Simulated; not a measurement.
Polymorphs of Zr, each relaxed with LDA in a plane-wave PAW code:

A: hcp (Mg type) (P6_3/mmc)
a = 3.143 Å, b = 3.143 Å, c = 5.092 Å, α = 90.00°, β = 90.00°, γ = 120.00°

```json
[
 {"atom": "Zr", "site": "2d", "symmetry": "-6m2", "x": "0.6667", "y": "0.3333", "z": "0.2500"}
]
```

B: P6/mmm
a = b = 4.9222 Å, c = 3.0839 Å, α = β = 90.00°, γ = 120.00°

```json
[
 {"atom": "Zr", "site": "1b", "symmetry": "6/mmm", "x": "0.0000", "y": "0.0000", "z": "0.5000"},
 {"atom": "Zr", "site": "2c", "symmetry": "-6m2", "x": "0.3333", "y": "0.6667", "z": "0.0000"}
]
```

Q: Rank these by energy per atom at 0 K (lowest first), as LDA gives it.

A: B (+0 meV/atom), A (+15 meV/atom)

Not the usual ambient phase: B. All cells were relaxed under the symmetry of their starts (and spin orders); stability against distortions was not tested throughout. Rows with no word on spin ran without spin polarisation. Scalar-relativistic: spin–orbit coupling is off unless named, which matters more the heavier the elements.

Energies hold the estimated change up to a 700 eV cutoff; steps of a few meV lie near the error of the meshes.

Potentials: the earlier of the program's two PAW sets. The files were generated under PBE; for other functionals the program regenerates the frozen cores, and for LDA and PBEsol the local potential too.
